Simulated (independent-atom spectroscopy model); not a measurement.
## X-ray fluorescence of Pr₂MgS₄

Material: Pr₂MgS₄, density 3.687 g/cm³ (from a DFT-relaxed cell). Calculated with the Sherman equation for a thick sample under monochromatic light: primary fluorescence only, ideal detector. Only a fixed set of main lines is modelled (Kα, Kβ; from Sc Lℓ, Lη, Lα, Lβ1-4,6,15, Lγ1-3; from Gd Mα and Mβ, which are rough), and Siegbahn partners within 80 eV are merged at their weighted mean. Lines under 1 keV or 0.3 % are left out.

Input settings:

```yaml
task: "xrf"
elements: ["Pr", "Mg", "S"]
counts: [2, 1, 4]
density: 3.687   # g/cm^3
photon_energy: 17.479   # keV
incidence_angle: 45   # deg
take_off_angle: 45   # deg
```

Conditions: 17.479 keV photons, incidence 45°, take-off 45° from the surface.

| energy (keV) | assignment | relative intensity | depth (μm) |
| --- | --- | --- | --- |
| 2.307 | S Kα1,2 | 3.3 | 1.3 |
| 4.453 | Pr Lℓ | 3.0 | 4.3 |
| 4.929 | Pr Lη | 1.5 | 5.5 |
| 5.031 | Pr Lα1,2 | 100.0 | 5.8 |
| 5.489 | Pr Lβ1 | 72.1 | 7.0 |
| 5.497 | Pr Lβ4 | 14.6 | 7.1 |
| 5.593 | Pr Lβ3 | 23.1 | 7.4 |
| 5.660 | Pr Lβ6 | 1.2 | 7.6 |
| 5.851 | Pr Lβ2,15 | 23.1 | 8.1 |
| 6.327 | Pr Lγ1 | 8.5 | 5.0 |
| 6.610 | Pr Lγ2,3 | 5.3 | 4.3 |

The depth is the 1/e sampling depth of each line in this geometry.

No peak is listed for Mg: its lines are not excited, lie outside the range or fall under the cut.
